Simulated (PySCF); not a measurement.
A molecule has these computed properties:

- highest occupied level (r2SCAN/def2-TZVP, PySCF; gas phase, geometry PBE-D3(BJ)/def2-SVP): -6.91 eV
- dipole moment (r2SCAN/def2-TZVP, PySCF; gas phase, geometry PBE-D3(BJ)/def2-SVP): 4.46 D
- mean static polarisability (r2SCAN/def2-TZVP, PySCF; gas phase, geometry PBE-D3(BJ)/def2-SVP): 63.4 bohr³
- highest occupied level (PBE/def2-TZVP, PySCF; gas phase, geometry PBE-D3(BJ)/def2-SVP): -6.58 eV
- orbital gap (PBE/def2-TZVP, PySCF; gas phase, geometry PBE-D3(BJ)/def2-SVP): 3.58 eV
- dipole moment (PBE/def2-TZVP, PySCF; gas phase, geometry PBE-D3(BJ)/def2-SVP): 4.30 D
- mean static polarisability (PBE/def2-TZVP, PySCF; gas phase, geometry PBE-D3(BJ)/def2-SVP): 64.9 bohr³
- orbital gap (r2SCAN/def2-TZVP, PySCF; gas phase, geometry PBE-D3(BJ)/def2-SVP): 4.02 eV

Question: To which candidate do these values belong?
(A) C3H4O2Si (SMILES O=C1C=C[SiH2]O1)
(B) C3H4ClF (SMILES C/C=C(\F)Cl)
(C) CH4F2NOTa (SMILES C[N]=[Ta]([OH])([F])[F])
(D) CH6OSi2 (SMILES C1O[SiH2][SiH2]1)

Answer: A, C3H4O2Si (SMILES O=C1C=C[SiH2]O1). The others differ: C3H4ClF (SMILES C/C=C(\F)Cl) has dipole moment 1.60 D (PBE/def2-TZVP, PySCF; gas phase, geometry B3LYP-D3(BJ)/def2-SVP) and orbital gap 5.15 eV (PBE/def2-TZVP, PySCF; gas phase, geometry B3LYP-D3(BJ)/def2-SVP); CH6OSi2 (SMILES C1O[SiH2][SiH2]1) has dipole moment 1.15 D (PBE/def2-TZVP, PySCF; gas phase, geometry TPSSh-D3(BJ)/def2-SVP) and orbital gap 5.20 eV (PBE/def2-TZVP, PySCF; gas phase, geometry TPSSh-D3(BJ)/def2-SVP); CH4F2NOTa (SMILES C[N]=[Ta]([OH])([F])[F]) has orbital gap 4.68 eV (PBE/def2-TZVP, PySCF) and orbital gap 5.11 eV (r2SCAN/def2-TZVP, PySCF).
